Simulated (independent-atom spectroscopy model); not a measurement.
Calculated: specular X-ray reflectivity by Parratt recursion with Névot-Croce roughness and Henke factors; no beam divergence or background; θ is the grazing angle of incidence, not 2θ. Photon energy 8047.8 eV (λ = 1.5406 Å).

**Question.** A film of Sc lies on GaN (density 6.15 g/cm³, roughness 0.87 nm). What thickness, density and surface roughness give this curve?

(θ (°), log₁₀ R): (0.100, -0.03), (0.150, -0.04), (0.200, -0.07), (0.250, -0.11), (0.300, -0.20), (0.350, -1.13), (0.400, -1.57), (0.450, -1.63), (0.500, -1.77), (0.550, -2.01), (0.600, -2.34), (0.650, -2.81), (0.700, -3.57), (0.750, -4.84), (0.800, -3.72), (0.850, -3.39), (0.900, -3.29), (0.950, -3.33), (1.000, -3.47), (1.050, -3.70), (1.100, -4.04), (1.150, -4.53), (1.200, -4.96), (1.250, -4.79), (1.300, -4.55), (1.350, -4.45), (1.400, -4.45), (1.450, -4.54), (1.500, -4.71), (1.550, -4.94), (1.600, -5.21), (1.650, -5.44), (1.700, -5.51), (1.750, -5.46), (1.800, -5.43), (1.850, -5.44), (1.900, -5.51), (1.950, -5.62), (2.000, -5.78), (2.050, -5.95)

**Answer.** The curve was made with thickness 9.28 nm, density 2.86 g/cm³ and roughness 0.52 nm. In a fit the fringe spacing fixes the thickness, the fringe contrast the density (the film is lighter than the substrate, whose critical angle can dominate), and the decay at high angle the roughness. Three successive clear minima on this grid, from 0.75° to 1.7°, give λ/(2Δsin θ) ≈ 9.3 nm without a refraction correction.
